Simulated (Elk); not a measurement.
# Momentum density of ScZn (Pm-3m)

```xyz
2
Lattice="3.3500 0.0000 0.0000 0.0000 3.3500 0.0000 0.0000 0.0000 3.3500" Properties=species:S:1:pos:R:3 pbc="T T T"
Sc    0.0000    0.0000    0.0000
Zn    1.6750    1.6750    1.6750
```

Conventional cell: a = 3.350 Å, b = 3.350 Å, c = 3.350 Å, α = 90.00°, β = 90.00°, γ = 90.00°. Around Sc (atom 1) lie 8 Zn at 2.90 Å. Zn (atom 2) is surrounded by 8 Sc at 2.90 Å.

Unless marked otherwise, the numbers come from PBEsol, all-electron APW+lo in Elk 11.2.3 with local patches, scalar-relativistic. k mesh 8×8×8, Fermi-Dirac smearing of 0.027 eV, RKmax 7.5. Cell and positions are as listed in the database, not relaxed.

The momentum density of the 29 electrons in bands (cores left out) is summed up to 8 bohr⁻¹ and integrated over planes: J(p) = ∬ ρ(p) d²p⊥, in electrons a cell per bohr⁻¹, impulse approximation, no correlation correction.

Question: What are the directional profiles (Cartesian directions)?

Answer: 

| p (bohr⁻¹) | J[100] | J[110] | J[111] |
| --- | --- | --- | --- |
| 0.00 | 9.096 | 9.186 | 9.222 |
| 0.25 | 8.873 | 8.758 | 8.728 |
| 0.50 | 7.650 | 7.581 | 7.767 |
| 0.75 | 6.099 | 6.019 | 5.856 |
| 1.00 | 4.703 | 4.807 | 4.823 |
| 1.25 | 4.080 | 4.013 | 4.081 |
| 1.50 | 3.390 | 3.409 | 3.394 |
| 1.75 | 2.808 | 2.792 | 2.753 |
| 2.00 | 2.285 | 2.312 | 2.291 |
| 2.25 | 1.930 | 1.917 | 1.940 |
| 2.50 | 1.573 | 1.556 | 1.585 |
| 2.75 | 1.280 | 1.288 | 1.283 |
| 3.00 | 1.039 | 1.055 | 1.036 |
| 3.25 | 0.875 | 0.863 | 0.868 |
| 3.50 | 0.718 | 0.718 | 0.722 |
| 3.75 | 0.586 | 0.586 | 0.588 |
| 4.00 | 0.475 | 0.481 | 0.476 |

Question: How many electrons have |p| along the first direction under 4 bohr⁻¹?

Answer: Twice the area under J[100] is 26.34 (the cutoff trims the planes, and the coarse grid in p adds an error of a per cent or so) of 29; the rest lies at higher momentum, in the tails that orthogonality to the cores and any tightly bound shells give, or beyond the cutoff.

Keep in mind: this read-out of Elk was held against a second program or published values on a few crystals only; momentum cutoff trims the tails of tight shells; anisotropy of a metal carries mesh noise.

Run time: the Elk run behind this (2 atoms in its input, one SCF iteration) took 55 s on one thread of Arm Neoverse V1. Launch command: `OMP_NUM_THREADS=1 elk`. The host was shared, so the time is rough.
